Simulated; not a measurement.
C:
```yaml
crystal:
  lattice:
    - [2.50771, 0.00000, 0.00000]
    - [-1.25385, 2.17174, 0.00000]
    - [0.00000, 0.00000, 12.36809]
  atoms:
    - { symbol: C, position: [0.66667, 0.33333, 0.35492] }
    - { symbol: C, position: [0.33333, 0.66667, 0.64508] }
    - { symbol: C, position: [0.33333, 0.66667, 0.85492] }
    - { symbol: C, position: [0.66667, 0.33333, 0.14508] }
    - { symbol: C, position: [0.66667, 0.33333, 0.02077] }
    - { symbol: C, position: [0.33333, 0.66667, 0.97923] }
    - { symbol: C, position: [0.33333, 0.66667, 0.52077] }
    - { symbol: C, position: [0.66667, 0.33333, 0.47923] }
    - { symbol: C, position: [0.00000, 0.00000, 0.68686] }
    - { symbol: C, position: [0.00000, 0.00000, 0.31314] }
    - { symbol: C, position: [0.00000, 0.00000, 0.18686] }
    - { symbol: C, position: [0.00000, 0.00000, 0.81314] }
```

Relaxed with PBEsol. Special points in fractions of this cell's reciprocal vectors: Γ (0.000, 0.000, 0.000); M (0.500, 0.000, 0.000); K (0.333, 0.333, 0.000); A (0.000, 0.000, 0.500); L (0.500, 0.000, 0.500); H (0.333, 0.333, 0.500).

Task: List the band energies nearest the valence-band maximum at these points for plane-wave PAW PBEsol.

Result: In eV from the valence-band maximum; about four levels below and three above (degenerate sets whole), none deeper than 8.9 eV; points with the same levels are listed once.

| k | below | above |
|---|---|---|
| Γ | -1.00 -1.00 -0.16 0.00 0.00 | 5.36 5.36 5.48 |
| M | -4.15 -4.10 -3.69 -2.96 | 4.51 5.11 5.16 |
| K | -6.09 -4.84 -4.70 -4.70 | 5.42 5.42 5.99 |
| A | -0.33 -0.33 -0.33 -0.33 | 5.75 5.75 5.75 5.75 |
| L | -3.84 -3.84 -3.31 -3.31 | 4.67 4.67 5.74 5.74 |
| H | -5.37 -5.37 -4.92 -4.92 | 5.63 5.63 6.86 6.86 |

Space group P6_3/mmc. The first step of the workflow began from a Materials Project structure, measured or hypothetical. Its sites differ from those of the usual phase in this space group: another stacking or structure type. The cell was relaxed with PBEsol under the symmetry of its start; its stability against distortions is not shown here.

Potentials: the earlier of the program's two PAW sets. The files were generated under PBE; for other functionals the program regenerates the frozen cores, and for LDA and PBEsol the local potential too.
